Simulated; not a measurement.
An unnamed-code run. Input:

Unnamed-code input:
```yaml
crystal:
  lattice:
    - [3.7938933635, 0.0, 0.0]
    - [-1.8969466817, 3.285608032, 0.0]
    - [0.0, 0.0, 4.17025]
  atoms:
    - { symbol: Si, position: [0.47, 0.0, 0.3333333333] }
    - { symbol: Si, position: [0.0, 0.47, 0.6666666667] }
    - { symbol: Si, position: [0.53, 0.53, 0.0] }
kpoints:
  mp_grid: { grid: [7, 7, 6] }
basis: { xc_grid: 2 }
hamiltonian:
  xc: pbe
  pseudopotentials: { kind: paw }
scf:
  occupations: { method: gaussian, width: 0.05 }
relax:
  f_tol: 0.02
  max_steps: 150
  cell: {}
output: { eigenvalues: true }
```

Output (shortened):

```
Relaxation: its limit of steps is 150 (relax.max_steps)
Pseudopotentials: kind: paw
Pseudopotential: Si, paw, valence charge 4
Functional definition: PBE
Crystal: 3 atoms, lattice volume = 51.983 Å³
Basis set: ecut = 420 eV, 1009 PW (Γ), exchange–correlation on 54×54×60 points (8 copies of the dense FFT grid, shifted against one another)
Bands: 10, of which v1, the nominal top of the filled ones, is band 6 counted from 1 (5 counted from 0)
Symmetry: 6 space group operations
Space group: P3121 (ITA 152), of the structure as read, at distance tolerance 3.7e-5 Å
k-points: 40 of 294 (time reversal used)
Initial wavefunctions: pseudopotential atomic-orbital guess
Eigensolver: davidson
Functional: x = pbe(κ = 0.804, μ = 0.2195149727645171), c = pbe(β = 0.06672455060314922)
all-band conjugate gradients solve this SCF's bands
SCF 1 converged in 6 iterations: F = -1906.733237 eV  dr2 = 2.51e-10
relax step   1: F+E_penalty+E_count = -1906.73323667 eV  Δ(F+E_penalty+E_count) = +0.000e0 eV  max|allowed force component| = 1.915e-1 eV/Å  Δτ_max = 0.0000 Å  P = +4.177 GPa  Ω = 51.983 Å³  (6 SCF iters, dr2 threshold 1.00e-7 eV, accepted)
density extrapolation: transplant  |δρ|_rms = 4.118e-2 e/Å³  SAD shift = 1.378e-2 e/Å³
Crystal: 3 atoms, lattice volume = 54.046 Å³
Basis set: ecut = 420 eV, 1057 PW (Γ), exchange–correlation on 54×54×60 points (8 copies of the dense FFT grid, shifted against one another)
Initial density: handed on by an earlier stage of this run
Initial wavefunctions: those handed on with the density
SCF 2 converged in 5 iterations: F = -1906.801912 eV  dr2 = 5.89e-9
relax step   2: F+E_penalty+E_count = -1906.80191232 eV  Δ(F+E_penalty+E_count) = -6.868e-2 eV  max|allowed force component| = 1.464e-1 eV/Å  Δτ_max = 0.0460 Å  P = +0.237 GPa  Ω = 54.046 Å³  energy of the carried Pulay correction = -3.301e-4 eV  (5 SCF …
density extrapolation: transplant  |δρ|_rms = 3.960e-2 e/Å³  SAD shift = 5.800e-3 e/Å³
Crystal: 3 atoms, lattice volume = 54.559 Å³
Basis set: ecut = 420 eV, 1105 PW (Γ), exchange–correlation on 54×54×60 points (8 copies of the dense FFT grid, shifted against one another)
SCF 3 converged in 4 iterations: F = -1906.816999 eV  dr2 = 3.39e-8
relax step   3: F+E_penalty+E_count = -1906.81699911 eV  Δ(F+E_penalty+E_count) = -1.509e-2 eV  max|allowed force component| = 8.816e-2 eV/Å  Δτ_max = 0.0285 Å  P = -0.456 GPa  Ω = 54.559 Å³  energy of the carried Pulay correction = -4.103e-4 eV  (4 SCF …
density extrapolation: transplant  |δρ|_rms = 3.949e-2 e/Å³  SAD shift = 6.953e-3 e/Å³
Crystal: 3 atoms, lattice volume = 54.342 Å³
SCF 4 converged in 5 iterations: F = -1906.823025 eV  dr2 = 5.57e-10
relax step   4: F+E_penalty+E_count = -1906.82302504 eV  Δ(F+E_penalty+E_count) = -6.026e-3 eV  max|allowed force component| = 3.572e-3 eV/Å  Δτ_max = 0.0377 Å  P = +0.027 GPa  Ω = 54.342 Å³  energy of the carried Pulay correction = -3.766e-4 eV  (5 SCF …
Crystal: 3 atoms, lattice volume = 54.342 Å³
Initial wavefunctions: pseudopotential atomic-orbital guess (no wavefunctions were taken with the density)
SCF 5 converged in 4 iterations: F = -1906.823644 eV  dr2 = 2.56e-11
relax step   5: F+E_penalty+E_count = -1906.82364359 eV  Δ(F+E_penalty+E_count) = -6.185e-4 eV  max|allowed force component| = 3.573e-3 eV/Å  Δτ_max = 0.0000 Å  P = +0.046 GPa  Ω = 54.342 Å³  stress off target by 5.03e-2 GPa  SCF on the basis re-selected at …
density extrapolation: transplant  |δρ|_rms = 3.980e-2 e/Å³  SAD shift = 3.053e-4 e/Å³
Crystal: 3 atoms, lattice volume = 54.367 Å³
SCF 6 converged in 3 iterations: F = -1906.823653 eV  dr2 = 3.97e-9
relax step   6: F+E_penalty+E_count = -1906.82365263 eV  Δ(F+E_penalty+E_count) = -9.050e-6 eV  max|allowed force component| = 1.300e-4 eV/Å  Δτ_max = 0.0016 Å  P = +0.001 GPa  Ω = 54.367 Å³  energy of the carried Pulay correction = -3.686e-6 eV  (3 SCF …
Crystal: 3 atoms, lattice volume = 54.367 Å³
SCF 7 converged in 4 iterations: F = -1906.823658 eV  dr2 = 1.87e-12
relax step   7: F+E_penalty+E_count = -1906.82365818 eV  Δ(F+E_penalty+E_count) = -5.548e-6 eV  max|allowed force component| = 1.331e-4 eV/Å  Δτ_max = 0.0000 Å  P = +0.001 GPa  Ω = 54.367 Å³  stress off target by 1.15e-3 GPa  SCF on the basis re-selected at …
SCF converged after 4 iterations
Stability not checked: this state was not tested for a lower state beside it, because too few of the mixer's solves of this state at the end of the SCF gave a …
Free energy (F): -1906.823658 eV
Harris-Foulkes:  -1906.823658 eV  (|F-HF|=6.82e-13)
Internal energy: -1906.823298 eV  (E = F + TS)
E sigma→0 (E₀):  -1906.823478 eV
Entropy (-TS):   -0.000361 eV (-0.120 meV/atom)
Fermi energy:    7.704712 eV
--- Per-component energies (eV) ---
  E_band       = 26.967780
  E_kinetic    = 120.487579
  E_local      = -50.381941  (includes V_loc(G=0)·N_el)
  E_nonlocal   = 77.276106
  E_hartree    = 13.491879
  E_xc         = -165.635547
  E_vxc        = -140.371303  (∫ρ·V_xc dr)
  E_paw        = -1537.899722  (= ΣΔE_a)
  E_vpaw       = -7.026437  (= ΣTr[D̂ρ^β])
  E_aug_tail   = 0.000019  (compensation charges beyond the density's cutoff)
  E_ewald      = -364.161670
  E_smearing   = -0.000361  (= −TS)
  E_closure    = 0.000000  (closes the sum)
  Σ components = -1906.823658   (vs F -1906.823658, Δ=0.00e0)
--- Forces (eV/Å), atoms counted from 1 ---
  atom   1  Si     0.00013314     0.00000000     0.00000000
  atom   2  Si    -0.00006657     0.00011530     0.00000000
  atom   3  Si    -0.00006657    -0.00011530     0.00000000
  max |Σ_I F_I| component: 1.20e-16 eV/Å
--- Stress (GPa, compression-positive) ---
        0.001153       0.000000       0.000000
        0.000000       0.001153       0.000000
        0.000000       0.000000       0.000004
  P = ⅓ Tr σ = 0.0008 GPa (0.008 kbar)
  The stress holds the Pulay correction. Without it, at fixed plane waves, as pw.x and ABINIT print it: P = -0.0227 GPa
  The stress includes an estimate of the error left by incomplete SCF convergence (largest component  0.0000 GPa; it does not cover the PAW one-centre terms).
--- Band table (eV; the first three rows and the last of 40) ---
  k-point 0: bands = ["-5.1466", "2.6125", "2.6125", "4.3866", "6.9851", "6.9851", "8.5905", "8.5905", "11.2920", "12.7089"]
  k-point 1: bands = ["-4.9167", "0.3947", "4.5830", "4.8781", "7.0181", "7.0787", "8.5650", "9.2350", "10.7251", "11.5146"]
  k-point 2: bands = ["-4.2303", "-1.5416", "5.1571", "6.8005", "6.8791", "7.1742", "9.0731", "9.7709", "9.8403", "11.2790"]
  k-point 39: bands = ["-1.1662", "-0.4849", "0.5295", "1.9526", "3.4824", "3.9496", "11.6053", "11.7083", "12.5102", "12.7201"]
  band table: 10 of 10 bands, residual norms ≤ 1.0e-3 eV
--- Relaxed structure (5 steps of the walk, 5 accepted, 2 SCFs on fresh bases) ---
  F+E_penalty+E_count = -1906.82365818 eV   max|allowed force component| = 1.331e-4 eV/Å   (the final SCF, on the basis selected at the relaxed cell)
to start a new deck from the relaxed geometry:
  cell:  # Å, volume = 54.3673 Å³
    - [3.9073727654353334, -2.973107673409958e-11, 3.868460503524892e-18]
    - [-1.9536863826919193, 3.3838840769373193, -5.802690755312838e-18]
    - [4.252214247766539e-18, -4.910034081307799e-18, 4.1118518521119345]
  atoms:
    - { symbol: Si, position: [0.4999840793619491, 4.858236245145871e-18, 0.33333333333333326] }
    - { symbol: Si, position: [5.5269316997304405e-17, 0.49998407936194905, 0.6666666666666665] }
    - { symbol: Si, position: [0.5000159206380508, 0.5000159206380508, 8.742453968216974e-19] }
```

Cost: very roughly 18 core-seconds on shared cores.

Space group P6_422. The start of the workflow was typed in or built on a structure type; neither database checked (COD, Materials Project) lists it. It is not the phase usual at ambient conditions (space group No. 227). Symmetry was held in the PBE relaxation; its stability against distortions is not shown here.

Potentials: the later of the program's two PAW sets.

The unnamed code is a plane-wave DFT program.
